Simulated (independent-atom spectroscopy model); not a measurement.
## MgMnVP₂O₈F₂: calculated X-ray and electron spectroscopy data

Density 3.204 g/cm³ (from a DFT-relaxed cell); formula mass 358 g/mol; mass fractions Mg 6.8 %, Mn 15.3 %, V 14.2 %, P 17.3 %, O 35.7 %, F 10.6 %.

**Core-loss edges.** Calculated core-loss signals from Born partial cross sections, each subshell integrated from its own tabulated edge; fine structure, white lines and giant resonances are missing. The tabulated P 2p energy lies about 5 eV above that of elemental phosphorus, near the values of phosphates. Listed are K, p, d and f edges from 35 to 3200 eV; where a pair is split by more than 0.35 of the window only the lower edge is given, and overlap of windows is ignored.

Conditions: 200 keV beam, collection semi-angle 50 mrad, window 200 eV.

```tsv
edge (eV)	assignment	relative intensity	cross section (b)
37	V M2,3	44.0	107000
47	Mn M2,3	33.1	80100
49	Mg L2,3	100.0	242000
135	P L2,3	77.4	93800
512	V L2,3	4.9	11900
532	O K	11.2	3390
639	Mn L2,3	3.3	7910
685	F K	1.8	2140
1303	Mg K	0.24	586
2146	P K	0.16	188
```

**X-ray fluorescence.** Calculated with the Sherman equation for a thick sample under monochromatic light: primary fluorescence only, ideal detector. Only a fixed set of main lines is modelled (Kα, Kβ; from Sc Lℓ, Lη, Lα, Lβ1-4,6,15, Lγ1-3; from Gd Mα and Mβ, which are rough), and Siegbahn partners within 80 eV are merged at their weighted mean. Lines under 1 keV or 0.3 % are left out.

Conditions: 40 keV photons, incidence 45°, take-off 45° from the surface.

```
energy (keV)  assignment  relative intensity  depth (μm)
       2.010     P Kα1,2                0.77         2.5
       4.950     V Kα1,2                63.9          18
       5.427     V Kβ1,3                10.9          24
       5.895    Mn Kα1,2               100.0          16
       6.490    Mn Kβ1,3                17.3          21
```

The depth is the 1/e sampling depth of each line in this geometry.
